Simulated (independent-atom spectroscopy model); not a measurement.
Line intensities are computed for a thin foil, without absorption or detector efficiency. Only a fixed set of main lines is modelled (Kα, Kβ; from Sc Lℓ, Lη, Lα, Lβ1-4,6,15, Lγ1-3; from Gd Mα and Mβ, which are rough), and Siegbahn partners within 80 eV are merged at their weighted mean. Lines under 0.5 % are left out. Conditions: 200 keV beam, spectrum up to 10 keV.

**Question.** Every element of the compound shows at least one peak. Which elements are present, and in what ratio?

```
energy (keV)  relative intensity
       0.811                 6.2
       0.831                 1.5
       0.929               100.0
       0.949                25.7
       1.022                 5.1
       1.254                12.8
       2.307                93.4
       2.464                 5.8
       8.041                95.5
       8.905                12.8
```

In this model the signal per atom, relative to the largest, is 1.00 for the peak at 0.929, 0.770 for the peak at 1.254, 0.934 for the peak at 2.307.

**Answer.** MgCu₆S₆. Assignments: 0.811 Cu Lℓ, 0.831 Cu Lη, 0.929 Cu Lα1,2, 0.949 Cu Lβ1, 1.022 Cu Lβ3,4, 1.254 Mg Kα1,2, 2.307 S Kα1,2, 2.464 S Kβ1,3, 8.041 Cu Kα1,2, 8.905 Cu Kβ1,3. Intensity over signal per atom gives Cu 100.0/1.00 ≈ 100, Mg 12.8/0.770 ≈ 17, S 93.4/0.934 ≈ 100, in the ratio 6 : 1 : 6.
